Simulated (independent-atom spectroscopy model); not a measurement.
## X-ray reflectivity of TaN / MgO / VO₂ / Al₂O₃

Calculated: specular X-ray reflectivity by Parratt recursion with Névot-Croce roughness and Henke factors; no beam divergence or background; θ is the grazing angle of incidence, not 2θ. Photon energy 8047.8 eV; layers from the top.

```csv
layer,density (g/cm³),thickness (nm),roughness of its top (nm)
TaN,13.98,19.2,0.56
MgO,3.51,1.68,0.56
VO₂,4.49,33.4,0.55
Al₂O₃,3.95,substrate,0.51
```

(θ (°), log₁₀ R): (0.070, -0.01), (0.090, -0.01), (0.110, -0.02), (0.130, -0.02), (0.150, -0.02), (0.170, -0.03), (0.190, -0.03), (0.210, -0.03), (0.230, -0.04), (0.250, -0.04), (0.270, -0.05), (0.290, -0.05), (0.310, -0.06), (0.330, -0.06), (0.350, -0.07), (0.370, -0.08), (0.390, -0.10), (0.410, -0.11), (0.430, -0.14), (0.450, -0.18), (0.470, -0.26), (0.490, -0.43), (0.510, -0.79), (0.530, -1.15), (0.550, -1.04), (0.570, -0.93), (0.590, -0.97), (0.610, -1.15), (0.630, -1.46), (0.650, -1.88), (0.670, -2.10), (0.690, -1.83), (0.710, -1.61), (0.730, -1.54), (0.750, -1.58), (0.770, -1.69), (0.790, -1.89), (0.810, -2.24), (0.830, -2.74), (0.850, -2.77), (0.870, -2.44), (0.890, -2.23), (0.910, -2.10), (0.930, -2.06), (0.950, -2.13), (0.970, -2.29), (0.990, -2.53), (1.010, -2.87), (1.030, -3.37), (1.050, -3.40)

The reflectivity stays below one half from 0.49° on. Away from its ends the grid shows 3 minima deeper than 0.02 in log₁₀ R, and log₁₀ R is -3.4 at 1.05°.
